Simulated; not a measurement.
**CsCl-type FrI**

Method: PBEsol, scalar-relativistic; no spin polarisation; PAW, 600 eV, 6×6×6 k-mesh, Gaussian smearing of 0.05 eV. The datasets are the program's generated set soft_2.

```yaml
crystal:
  lattice:
    - [4.72213, 0.00000, 0.00000]
    - [0.00000, 4.72213, 0.00000]
    - [0.00000, 0.00000, 4.72213]
  atoms:
    - { symbol: Fr, position: [0.00000, 0.00000, 0.00000] }
    - { symbol: I, position: [0.50000, 0.50000, 0.50000] }
```

This is a trial structure made by placing the elements on a prototype's sites, so it needn't be the stable form.

At this volume the pressure is -0.95 GPa; it isn't quite the equilibrium of this level of theory.

Path: Γ–X–M–Γ–R–X | R–M, with Γ = (0.000, 0.000, 0.000), X = (0.000, 0.500, 0.000), M = (0.500, 0.500, 0.000), R = (0.500, 0.500, 0.500) in reciprocal vectors of the calculation's cell.

Problem. Is it a metal or an insulator, and if it has a gap, where are the band edges on this path?

Solution. An insulator with a gap of 3.16 eV on the path, the valence band topping at M and the conduction band bottoming at Γ; the smallest direct gap is 3.19 eV.

Bands as a text map, energy in eV from the Fermi level (dashes), each leg drawn with the same width:
```
  3.71 |     ***** *    **      *      ** **    * *  
  3.43 |   * *    * ****  **   *                   **
  3.14 |  * *      *     * *                     *   
  2.86 | ***        *   * * * **                     
  2.57 |*  *         ***     *                    ***
  2.29 |                   *                         
  2.00 |  *                   *                      
  1.71 |**                  **                       
  1.43 |                                             
  1.14 |                                             
  0.86 |                                             
  0.57 |                                             
  0.29 |                                             
  0.00 |---------------------------------------------
 -0.29 |                                             
 -0.57 |                                             
 -0.86 |                                             
 -1.14 |                                             
 -1.43 |                                             
 -1.71 |************************        ****      ***
 -2.00 |  *      ***    ****   **      * *       *   
 -2.29 |   *        ***** *     ***   ***      ******
 -2.57 |    *     **     *        *******   *****    
 -2.86 |     *****                       ***         
 -3.14 |                                             
 -3.43 |                                             
 -3.71 |                                             
 -4.00 |                                             
        Γ      X      M      Γ      R      XR       M
```

Formal charges Fr⁺, I⁻ balance and leave closed shells on every ion, so a band insulator is expected, and the gap is 3.16 eV.

Within 0.6 eV of the edges the projected states are 98 % I 5p at the top of the valence band and 78 % Fr 7s at the bottom of the conduction band. The lowest excitation takes an electron from I back to Fr, as in ionic insulators.

Semilocal functionals underestimate band gaps, commonly by a third or more. No spin–orbit coupling, a notable omission for heavy elements.

Cost: the PBEsol single point behind this (2 atoms in its input) needed 23 s (wall time) on 4 threads (processor not recorded). Command: `dft run input.yaml --threads 4 --pin off --max-ram 4096MiB --backend cpu --events-out ev --progress --plain --runs-dir out`. The program was a development build.
